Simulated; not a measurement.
Input:

Input:
```yaml
crystal:
  lattice:
    - [-2.5349667039, 2.5349667039, 1.392007912]
    - [2.5349667039, -2.5349667039, 1.392007912]
    - [2.5349667039, 2.5349667039, -1.392007912]
  atoms:
    - { symbol: Ge, position: [0.25, 0.75, 0.5] }
    - { symbol: Ge, position: [0.5, 0.5, 0.0] }
kpoints:
  mp_grid: { grid: [17, 17, 17] }
  band_path:
    path:
      - [[0.0, 0.0, 0.0], [0.0, 0.0, 0.5], [-0.5, 0.5, 0.5], [0.0, 0.0, 0.0], [0.3253839513, 0.3253839513, -0.3253839513]]  # Γ-X-M-Γ-Z
      - [[-0.3253839513, 0.6746160487, 0.3253839513], [-0.5, 0.5, 0.5]]  # Z_0-M
      - [[0.0, 0.0, 0.5], [0.25, 0.25, 0.25], [0.0, 0.5, 0.0], [0.0, 0.0, 0.0]]  # X-P-N-Γ
    npoints: 14
basis: { xc_grid: 2 }
hamiltonian:
  xc: lda
  pseudopotentials: { kind: paw }
scf:
  n_extra_bands: 8
  convergence: { dr2_threshold: 0.0000000001 }
  occupations: { method: gaussian, width: 0.05 }
checkpoint: { write: metal.run }
output:
  forces: true
  stress: true
  eigenvalues: true
  cutoff_correction: 700 eV
  dos:
    e_range: [-15.0, 12.0]
    de: 0.05
    nscf_kmesh: { grid: [25, 25, 25] }
    projected: { site_lists: { cell: [Ge] } }
```

Output (shortened):

```
Pseudopotential: Ge, paw, valence charge 14
Functional definition: SPW92
Crystal: 2 atoms, lattice volume = 35.780 Å³
Basis set: ecut = 420 eV, 721 PW (Γ), exchange–correlation on 54×54×54 points (8 copies of the dense FFT grid, shifted against one another)
Bands: 22, of which v1, the nominal top of the filled ones, is band 14 counted from 1 (13 counted from 0)
Symmetry: 16 space group operations
Space group: I41/amd (ITA 141), of the structure as read, at distance tolerance 3.3e-5 Å
k-points: 405 of 4913
SCF iter   1: F=—  HF=-8431.084645 eV  |F-HF|=—  |Δ(HF+E_count)|=         —  Δρ=5.44e-3  dr2=4.64e-3  ethr=1.77e-3  ⟨swp⟩=5.6  Hψ=41103  notcnv=0  defer=366
preconditioner: auto → Kerker (q_TF=auto, 2.619 Å⁻¹)
SCF iter   2: F=—  HF=-8431.082370 eV  |F-HF|=—  |Δ(HF+E_count)|=   2.27e-3  Δρ=2.99e-3  dr2=1.94e-3  ethr=1.66e-5  ⟨swp⟩=2.8  Hψ=16881  notcnv=0  defer=612
SCF iter   3: F=—  HF=-8431.081843 eV  |F-HF|=—  |Δ(HF+E_count)|=   5.27e-4  Δρ=9.90e-4  dr2=2.64e-4  ethr=6.93e-6  ⟨swp⟩=1.0  Hψ=7778  notcnv=0  defer=612
SCF iter   4: F=—  HF=-8431.081729 eV  |F-HF|=—  |Δ(HF+E_count)|=   1.14e-4  Δρ=2.33e-4  dr2=1.30e-5  ethr=9.44e-7  ⟨swp⟩=2.7  Hψ=13667  notcnv=0  defer=612
SCF iter   5: F=—  HF=-8431.081724 eV  |F-HF|=—  |Δ(HF+E_count)|=   5.44e-6  Δρ=6.02e-5  dr2=5.60e-7  ethr=4.65e-8  ⟨swp⟩=2.0  Hψ=13434  notcnv=0  defer=612
SCF iter   6: F=—  HF=-8431.081724 eV  |F-HF|=—  |Δ(HF+E_count)|=   5.73e-8  Δρ=1.29e-5  dr2=4.86e-8  ethr=2.00e-9  ⟨swp⟩=2.0  Hψ=13421  notcnv=0  defer=612
SCF iter   7: F=—  HF=-8431.081724 eV  |F-HF|=—  |Δ(HF+E_count)|=   3.10e-8  Δρ=4.78e-6  dr2=5.24e-9  ethr=1.74e-10  ⟨swp⟩=2.0  Hψ=12651  notcnv=0  defer=612
SCF iter   8: F=—  HF=-8431.081724 eV  |F-HF|=—  |Δ(HF+E_count)|=  6.49e-10  Δρ=1.32e-6  dr2=3.17e-10  ethr=1.87e-11  ⟨swp⟩=2.0  Hψ=13383  notcnv=0  defer=612
SCF iter   9: F=-8431.081724 eV  HF=-8431.081724 eV  |F-HF|=5.46e-12  |Δ(HF+E_count)|=  1.51e-10  Δρ=1.04e-7  dr2=2.28e-12  ethr=1.00e-12  ⟨swp⟩=7.8  Hψ=37804  notcnv=0
SCF 1 converged in 9 iterations: F = -8431.081724 eV  dr2 = 2.28e-12
NSCF: frozen V_eff on 115 k-points
NSCF: frozen V_eff on 1183 k-points
SCF converged after 9 iterations
Free energy (F): -8431.081724 eV
Harris-Foulkes:  -8431.081724 eV  (|F-HF|=5.46e-12)
Internal energy: -8431.081224 eV  (E = F + TS)
E sigma→0 (E₀):  -8431.081474 eV
Entropy (-TS):   -0.000500 eV (-0.250 meV/atom)
Estimated correction to a cutoff of 700 eV: -0.003459 eV
Fermi energy:    11.363576 eV
--- Per-component energies (eV) ---
  E_band       = -218.937090
  E_kinetic    = 224.247360
  E_local      = -4243.576679  (includes V_loc(G=0)·N_el)
  E_nonlocal   = 839.363696
  E_hartree    = 1859.549626
  E_xc         = -151.635414
  E_vxc        = -131.726075  (∫ρ·V_xc dr)
  E_paw        = -3878.491145  (= ΣΔE_a)
  E_vpaw       = -626.345233  (= ΣTr[D̂ρ^β])
  E_aug_tail   = 0.000680  (compensation charges beyond the density's cutoff)
  E_ewald      = -3084.356000
  E_core_change = 3.816652  (= ΣΔE_core)
  E_smearing   = -0.000500  (= −TS)
  E_closure    = 0.000000  (closes the sum)
  Σ components = -8431.081724   (vs F -8431.081724, Δ=0.00e0)
  [band-id]    e_kinetic+e_local+e_nonlocal+2·e_hartree+e_vxc+e_vpaw+e_augmentation_tail = -218.937000   (vs E_band -218.937090, Δ=9.07e-5)
--- Forces (eV/Å), atoms counted from 1 ---
  atom   1  Ge     0.00000000     0.00000000     0.00000000
  atom   2  Ge     0.00000000     0.00000000     0.00000000
  max |Σ_I F_I| component: 3.47e-18 eV/Å
--- Stress (GPa, compression-positive) ---
       -0.001622       0.000000       0.000000
        0.000000      -0.001622       0.000000
        0.000000       0.000000      -0.007385
  P = ⅓ Tr σ = -0.0035 GPa (-0.035 kbar)
--- Band table (eV; the first three rows and the last of 405) ---
  k-point 0: bands = ["-13.4642", "-13.4050", "-13.3815", "-13.3700", "-13.2621", "-13.2621", "-13.2544", "-13.2544", "-13.1824", "-13.1091", "-2.2205", "7.4743", "9.0264", "9.0264", "14.7400", "19.2543", "19.2543", "19.5224", "19.7161", "23.2797", "24.1854", "25.1959"]
  k-point 1: bands = ["-13.4621", "-13.4055", "-13.3796", "-13.3713", "-13.2630", "-13.2608", "-13.2537", "-13.2536", "-13.1837", "-13.1112", "-2.1810", "7.0191", "9.0698", "9.3855", "14.9479", "18.6577", "19.0361", "19.6742", "19.7971", "23.5528", "24.1168", "24.9146"]
  k-point 2: bands = ["-13.4561", "-13.4068", "-13.3755", "-13.3736", "-13.2658", "-13.2574", "-13.2520", "-13.2512", "-13.1875", "-13.1176", "-2.0623", "6.1557", "9.1999", "9.9775", "15.5539", "17.7676", "18.4716", "19.5600", "19.8554", "23.9218", "24.2603", "24.4717"]
  k-point 404: bands = ["-13.4136", "-13.4134", "-13.2855", "-13.2788", "-13.2648", "-13.2628", "-13.2587", "-13.2543", "-13.2502", "-13.2491", "2.2789", "2.4397", "5.3294", "5.4913", "17.4279", "17.4314", "22.6110", "22.7789", "26.9797", "26.9825", "27.7051", "28.2396"]
```

Cost: about 70 core-seconds (a rough figure) on shared cores.

Space group I4_1/amd (β-Sn type). This is a known high-pressure phase of the composition, computed here at zero pressure and temperature. Symmetry was held in the LDA relaxation; of distortions, only those at the zone centre were tested. Spin–orbit coupling is left out wherever it is not named.

Potentials: the later of the program's two PAW sets.

The program is a plane-wave DFT code.
